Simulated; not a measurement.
**Computed properties of GeMo₂C**

GeMo$_{2}$C:
```
GeMo2C
1.0
    3.09939     0.00000     0.00000
   -1.54970     2.68415     0.00000
    0.00000     0.00000    12.53395
Ge Mo C
2 4 2
Direct
  0.66667   0.33333   0.25000
  0.33333   0.66667   0.75000
  0.66667   0.33333   0.91041
  0.33333   0.66667   0.08959
  0.33333   0.66667   0.41041
  0.66667   0.33333   0.58959
  0.00000   0.00000   0.00000
  0.00000   0.00000   0.50000
```

Space group P6_3/mmc (No. 194); conventional cell a = 3.099 Å, b = 3.099 Å, c = 12.534 Å, α = 90.00°, β = 90.00°, γ = 120.00°.

Method: DFT-PBEsol with PAW potentials. Structure relaxed to zero pressure with the same functional. Other levels are named where they apply.

Cell and energy:

```
Property                                                      Result
-----------------------------------------------------  -------------
Volume per atom                                             13.03 Å³
Density                                                   8.81 g/cm³
Formation energy from the elements (no fitted shifts)  -0.16 eV/atom
```

Electronic structure:

```
Property                                                                     Value
------------------------------------  --------------------------------------------
Electronic character                                             metallic (no gap)
Density of states at the Fermi level  0.56 states/eV per atom (mean over ±0.08 eV)
```

Mechanics:

```
Property                                                                                     Result
--------------------------------------------  -----------------------------------------------------
Bulk modulus (Birch–Murnaghan fit)                                                          228 GPa
Pressure derivative B′                                                                          4.7
Elastic constants (relaxed ions, GPa)         C11 = 323, C12 = 157, C13 = 191, C33 = 344, C44 = 114
Mechanical stability                                         stable (all eigenvalues of C positive)
Hill bulk and shear moduli                                                         229 and 90.2 GPa
Young's modulus                                                                             239 GPa
Poisson's ratio                                                                                0.33
Debye temperature from the elastic constants                                                  454 K
```

The start of the workflow was typed in or built on a structure type; neither database checked (COD, Materials Project) lists it. Whether it is the stable phase at ambient conditions was not checked. The cell was relaxed with PBEsol under the symmetry of its start; its stability against distortions is not shown here. No spin polarisation was allowed. As this level gives no gap, shear constants depend on the k-mesh and smearing (Fermi–Dirac, 0.1 eV here). The references are the lowest solids computed at this level, not always the standard phases. Spin–orbit coupling is left out wherever it is not named.

Potentials: the earlier of the program's two PAW sets. The files were generated under PBE; for other functionals the program regenerates the frozen cores, and for LDA and PBEsol the local potential too.
